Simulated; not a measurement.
## Property card for SrTaNO$_{2}$

SrTaNO₂:
```yaml
crystal:
  lattice:
    - [3.99905, 0.00000, 0.00000]
    - [0.00000, 4.05204, 0.00000]
    - [0.00000, 0.00000, 4.02786]
  atoms:
    - { symbol: Sr, position: [0.00000, 0.00000, 0.02441] }
    - { symbol: Ta, position: [0.50000, 0.50000, 0.51370] }
    - { symbol: N, position: [0.50000, 0.00000, 0.48049] }
    - { symbol: O, position: [0.00000, 0.50000, 0.48649] }
    - { symbol: O, position: [0.50000, 0.50000, 0.99491] }
```

Space group Pmm2 (No. 25); conventional cell a = 3.9991 Å, b = 4.0520 Å, c = 4.0279 Å, α = 90.00°, β = 90.00°, γ = 90.00°.

Method: PBEsol in a plane-wave PAW code. Structure relaxed to zero pressure with the same functional. Other levels are named where they apply.

Cell and energy:

```
Property                                                       Value
-----------------------------------------------------  -------------
Volume per atom                                             13.05 Å³
Density                                                   8.00 g/cm³
Formation energy from the elements (no fitted shifts)  -2.41 eV/atom
```

Electronic structure:

```
Item                                                                                                      Value
----------------------------------------  ---------------------------------------------------------------------
Band gap                                                                                     0.81 eV (indirect)
Valence-band maximum                      at Z (k = 0.000, 0.000, 0.500 in fractions of the reciprocal vectors)
Conduction-band minimum                                                                                    at Γ
Smallest direct gap on the standard path                                                                0.92 eV
Electron effective mass                                                   0.17, 0.25, 3.3 mₑ (principal values)
Hole effective mass                                                       0.17, 0.66, 9.6 mₑ (principal values)
```

Phonons:

```
Property                                                                       Value
--------------------------------------------------  --------------------------------
Highest zone-centre frequency (without LO–TO term)                          620 cm⁻¹
Zone-centre stability                               unstable, softest mode 188i cm⁻¹
```

The first step of the workflow began from a Materials Project structure, measured or hypothetical; the Crystallography Open Database copy checked does not list it. With N and O taken as one species the cell has the higher symmetry P4mm, so it may be an ordered model of a mixed-site phase. Its standing as an ambient phase is unchecked. Symmetry was held in the PBEsol relaxation. No spin polarisation was allowed. The references are the lowest solids computed at this level, not always the standard phases (solids in place of the gases). Spin–orbit coupling is left out wherever it is not named.

Potentials: the later of the program's two PAW sets.
